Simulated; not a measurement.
An input:

Input:
```yaml
crystal:
  lattice:
    - [2.7040455071, 0.0, 0.0]
    - [-1.3520227536, 2.3417721022, 0.0]
    - [0.0, 0.0, 6.5623813034]
  atoms:
    - { symbol: Co, position: [0.0, 0.0, 0.9938412465], spin: 1.98 }
    - { symbol: Pt, position: [0.3333333333, 0.6666666667, 0.3218510544], spin: 0.26 }
    - { symbol: Rh, position: [0.6666666667, 0.3333333333, 0.6843076991], spin: 0.59 }
kpoints:
  mp_grid: { grid: [17, 17, 6] }
  band_path:
    path:
      - [[0.0, 0.0, 0.0], [0.5, 0.0, 0.0], [0.3333333333, 0.3333333333, 0.0], [0.0, 0.0, 0.0], [0.0, 0.0, 0.5], [0.5, 0.0, 0.5], [0.3333333333, 0.3333333333, 0.5], [0.0, 0.0, 0.5]]  # Γ-M-K-Γ-A-L-H-A
      - [[0.5, 0.0, 0.5], [0.5, 0.0, 0.0]]  # L-M
      - [[0.3333333333, 0.3333333333, 0.5], [0.3333333333, 0.3333333333, 0.0]]  # H-K
    npoints: 12
basis: { xc_grid: 2 }
hamiltonian:
  xc: pbe
  pseudopotentials: { paw: { folder: ./paw }, kind: paw }
magnetization: { spin_polarized: true }
scf:
  n_extra_bands: 10
  convergence: { dr2_threshold: 0.0000000001 }
  occupations: { method: gaussian, width: 0.1 }
checkpoint: { write: metal.run }
output:
  forces: true
  stress: true
  eigenvalues: true
  cutoff_correction: 700 eV
  dos:
    e_range: [-15.0, 12.0]
    de: 0.05
    nscf_kmesh: { grid: [26, 26, 10] }
    projected: { site_lists: { cell: [Co, Pt, Rh] } }
```

### Question
How many symmetry operations and irreducible k-points will the run report?

### Answer
6 operations, 180 of 1734 k-points.

### Question
With a cutoff of 420 eV, how many plane waves at Γ?

### Answer
843.

It took about 4 core-minutes (a rough figure) on shared server cores.

Space group P3m1. The start of the workflow was typed in or built on a structure type; neither database checked (COD, Materials Project) lists it. Its standing as an ambient phase is unchecked. Symmetry was held in the PBE relaxation; its stability against distortions is not shown here. Magnetic state: ferromagnetic, chosen from 3 collinear starts compared on coarse meshes (ties went to the first, and starts can fall back to one state), not a proven ground state. Spin–orbit coupling is left out wherever it is not named.

Potentials: the earlier of the program's two PAW sets.

The program is a plane-wave DFT code.
